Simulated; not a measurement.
# Computed properties of P

P:
```cif
data_P8
_chemical_formula_sum 'P8'
_space_group_name_H-M_alt 'Fd-3m :1'
_space_group_IT_number 227
_space_group_name_Hall 'F 4d 2 3 -1d'
_cell_length_a 5.38116
_cell_length_b 5.38116
_cell_length_c 5.38116
_cell_angle_alpha 90.000
_cell_angle_beta 90.000
_cell_angle_gamma 90.000
loop_
_atom_site_label
_atom_site_type_symbol
_atom_site_symmetry_multiplicity
_atom_site_Wyckoff_symbol
_atom_site_fract_x
_atom_site_fract_y
_atom_site_fract_z
_atom_site_occupancy
P1 P 8 b 0.50000 0.50000 0.50000 1
```
(The calculation used a cell of 2 atoms; values per cell refer to that cell.)

Space group Fd-3m (No. 227), diamond; conventional cell a = b = c = 5.3812 Å, α = β = γ = 90.00°.

Method: plane-wave PAW PBEsol. The cell and atoms are relaxed at this level. Other levels are named where they apply.

### Cell and energy

```yaml
volume_per_atom: 19.48 Å³
density: 2.64 g/cm³
```

### Electronic structure

```yaml
electronic_character: metallic (no gap)
Density of states at the Fermi level: 0.54 states/eV per atom (mean over ±0.08 eV)
```

### Mechanics

```yaml
Bulk modulus (Birch–Murnaghan fit): 48.2 GPa
Pressure derivative B′: 4.1
Elastic constants (relaxed ions, GPa): C11 = 0.2, C12 = 72.5, C44 = -64.2
mechanical_stability: unstable (C has a negative eigenvalue)
```

### Phonons

```yaml
highest_zone_centre_frequency: 27.8 meV
zone_centre_stability: no imaginary mode at Γ
```

The start of the workflow was typed in or built on a structure type; neither database checked (COD, Materials Project) lists it. It is not the phase usual at ambient conditions (space group No. 64). The cell was relaxed with PBEsol under the symmetry of its start. As this level gives no gap, shear constants depend on the k-mesh and smearing (Fermi–Dirac, 0.1 eV here). As this level gives no gap, phonon frequencies hold no LO–TO term and depend on the k-mesh and smearing (Fermi–Dirac, 0.1 eV here).

Potentials: the earlier of the program's two PAW sets. The files were generated under PBE; for other functionals the program regenerates the frozen cores, and for LDA and PBEsol the local potential too.
